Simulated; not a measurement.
## Formation energy of PtS-type PaS

Method: PBE, scalar-relativistic; collinear spin; PAW, 420 eV, 8×8×6 k-mesh, Gaussian smearing of 0.05 eV. The datasets are the program's generated set soft_2.

This is a trial structure: such lanthanide and actinide compounds mostly take the rock-salt structure.

The structure is tetragonal, space group P4_2/mmc (No. 131). The conventional cell has a = 3.867 Å, b = 3.867 Å, c = 7.434 Å, α = 90.00°, β = 90.00°, γ = 90.00°. Around Pa (site symmetry mmm) lie 4 S at 2.68 Å. S (site symmetry -4m2) is surrounded by 4 Pa at 2.68 Å. (Neighbours are counted to 15 % beyond the shortest distance.)

The elements were computed in their standard states with the same datasets, cutoff and functional (metals past bismuth relaxed, though not below 94.5 % of their measured volumes, the rest of the way estimated from pressure and bulk modulus). The compound's run is ferromagnetic, with site spin moments Pa 0.92 μB. Total energies depend on the potentials used, so only differences within one code and one set of settings carry meaning.

Energy of the relaxed cell (4 atoms, smearing extrapolated to zero): -29102.791 eV. Elements, in eV/atom: Pa -13647.811, S -902.059.

What is the formation energy?

[-29102.791 − (2 × -13647.811 + 2 × -902.059)] / 4 = -0.76 eV/atom, or -74 kJ per mole of atoms.

The value is for 0 K, without zero-point energy. Uncorrected semilocal values for oxides, chalcogenides and halides often miss by tenths of an eV an atom. A negative value shows stability against the elements alone, not against other compounds or structures.

No spin–orbit coupling, a notable omission for heavy elements. The run wasn't fully tested for a lower electronic state. Site moments are of spin, integrated over atomic spheres.

Time and hardware: 5 of the runs behind this (inputs of 4 atoms) took 2.2 to 3.3 min of wall time each (median 2.5 min), on 2 threads (processor not recorded). The program was a development build.
